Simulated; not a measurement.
**Property card for two-dimensional Cr2CO2**

Cr2CO2:
```yaml
crystal:
  lattice:
    - [2.79058, 0.00000, 0.00000]
    - [-1.39529, 2.41671, 0.00000]
    - [0.00000, 0.00000, 35.00000]
  atoms:
    - { symbol: O, position: [0.33333, 0.66667, 0.43438] }
    - { symbol: Cr, position: [0.66667, 0.33333, 0.46292] }
    - { symbol: C, position: [0.00000, 0.00000, 0.49977] }
    - { symbol: Cr, position: [0.33333, 0.66667, 0.53353] }
    - { symbol: O, position: [0.00000, 0.00000, 0.56562] }
```
The run is spin-polarised; directions of the spins, atom by atom: 0 ↑ 0 ↑ 0 (moments below 0.2 μB are given as 0). The two Cr atoms differ strongly: about 1.93 μB on the first and 0.26 μB on the second.
The layer is periodic in x and y and isolated along z.

Method: DFT-PBE with PAW potentials. Lattice and atoms are relaxed at this level; other levels are named.

Structure:

```yaml
In-plane lattice: a = 2.791 Å
distance_between_the_outermost_nuclei: 4.59 Å
```

Electronic structure:

```yaml
electronic_character: metallic
work_function: 7.49 from the upper, 6.40 eV from the lower vacuum level
step_of_the_vacuum_level_across_the_layer: 1.09 eV
```

Magnetism:

```yaml
magnetic_order: ferromagnetic
net_moment: 0.41 μB per atom
```

Space group P3m1 (M2XT2 MXene (mixed sites)-type). The layer was typed in or built on a layer type; whether it exists free-standing was not checked. The cell was relaxed with PBE under the symmetry of its start; whether a distortion lowers the energy is not shown. The final state is ferromagnetic, chosen from 2 collinear starts compared on coarse meshes (ties went to the first, and starts can fall back to one state), not a proven ground state. No Hubbard U is applied. The compound may be a true metal, but semilocal functionals without U, or a wrong spin order, can also close a gap.

Potentials: the later of the program's two PAW sets.
